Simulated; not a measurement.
The relaxed structure here is a generated cell of BAs: the first start was made by placing the elements on the sites of a structure type, and the end was not matched to a known phase here, so it may be hypothetical. Known forms of BAs include space group No. 216.

A relaxed structure of BAs. Space group R3m (No. 160). The numbers are results of PBEsol (plane waves to 420 eV, PAW, scalar-relativistic), not measurements.

```cif
data_As9B9
_chemical_formula_sum 'B9 As9'
_space_group_name_H-M_alt 'R3m :H'
_space_group_IT_number 160
_space_group_name_Hall 'R 3 -2"'
_cell_length_a 9.36668
_cell_length_b 9.36668
_cell_length_c 3.29152
_cell_angle_alpha 90.000
_cell_angle_beta 90.000
_cell_angle_gamma 120.000
loop_
_atom_site_label
_atom_site_type_symbol
_atom_site_symmetry_multiplicity
_atom_site_Wyckoff_symbol
_atom_site_fract_x
_atom_site_fract_y
_atom_site_fract_z
_atom_site_occupancy
B1 B 9 b 0.12701 0.25401 0.20635 1
As1 As 9 b 0.24924 0.12462 0.08924 1
```
(The calculation used a cell of 6 atoms; values per cell refer to that cell.)

For BAs, the volume per atom comes out as 13.89 Å³. The band gap is no gap (metallic). The density of states at the Fermi level comes out as about 0.065 states/eV/atom (0.05 eV Fermi–Dirac broadening, 15×15×15 k-mesh), the shortest distances is As–B 1.99 Å; B–B 3.12 Å; As–As 3.15 Å and the k-mesh comes out as 15×15×15.

Band energies at high-symmetry points (eV from the Fermi level; labels of this space group; no spin-orbit coupling), from −5 eV up to 3.9 eV:

| point | energies |
|---|---|
| Γ | -4.72 -1.96 -1.96 0.14 0.14 0.36 1.56 2.87 2.87 |
| L | -4.78 -3.79 -3.56 -3.06 -1.40 1.00 1.83 3.17 |
| T | -3.89 -3.89 -3.74 -2.36 -2.36 -1.41 -0.74 2.82 2.82 |
| P0 | -4.71 -4.26 -4.26 -4.07 -2.65 -2.65 2.27 2.27 2.29 |
| P2 | -4.71 -4.26 -4.26 -4.07 -2.65 -2.65 2.27 2.27 2.29 |
| F | -4.97 -4.83 -3.29 -3.25 -2.27 -1.83 -1.54 -0.37 2.48 2.84 3.52 |

No spin polarisation in the result.

The run could not lose the symmetry of its start; a randomly shaken copy of 12 atoms returns to this structure.
